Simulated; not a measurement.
ScGe2N4:
```
CELL_PARAMETERS angstrom
      3.12346     0.00000     0.00000
     -1.56173     2.70499     0.00000
      0.00000     0.00000    41.00000
ATOMIC_POSITIONS crystal
  N  0.33333 0.66667 0.40994
  Ge 0.66667 0.33333 0.42447
  N  0.66667 0.33333 0.47022
  Sc 0.00000 0.00000 0.50000
  N  0.33333 0.66667 0.52978
  Ge 0.33333 0.66667 0.57553
  N  0.66667 0.33333 0.59006
```
Free-standing layer in the xy plane with vacuum along z and no interaction between images.

In-plane strain on the PBE-relaxed layer, atoms relaxed; DFT-PBE with PAW potentials. Strain along x alone lowers the symmetry to C2/m. Atoms relax within the symmetry of each strained cell, and the cell is not enlarged, so buckling into a larger cell under compression is not allowed; words on stability below refer to the unstrained layer.

```csv
strain x / y (%),ΔE (meV/atom),tension xx (N/m),tension yy (N/m),thickness (Å),work function (eV)
-4 / -4,…,…,…,…,…
-2 / -2,13.5,-9.38,-9.38,7.47,7.12
-1 / 0,…,…,…,…,…
0 / 0,0.0,0.00,0.00,7.38,7.09
1 / 0,1.1,2.90,1.12,7.36,7.08
2 / 2,11.7,7.25,7.25,7.29,6.98
4 / 4,42.9,12.67,12.67,7.20,6.83
```

Fill in the missing entries.


- -4 / -4, ΔE (meV/atom): 56.7
- -4 / -4, tension xx (N/m): -20.54
- -4 / -4, tension yy (N/m): -20.54
- -4 / -4, thickness (Å): 7.57
- -4 / -4, work function (eV): 7.17
- -1 / 0, ΔE (meV/atom): 1.2
- -1 / 0, tension xx (N/m): -3.27
- -1 / 0, tension yy (N/m): -1.13
- -1 / 0, thickness (Å): 7.41
- -1 / 0, work function (eV): 7.10

Space group P-3m1 (MA2Z4 (octahedral core, outer Z over the far inner Z)-type). The layer was typed in or built on a layer type; whether it exists free-standing was not checked. Symmetry was held in the PBE relaxation; its stability against distortions is not shown here. The workflow began spin-polarised and lost its moments. The cell computed holds a single Sc atom, so no antiferromagnetic order was within reach.

Potentials: the later of the program's two PAW sets.
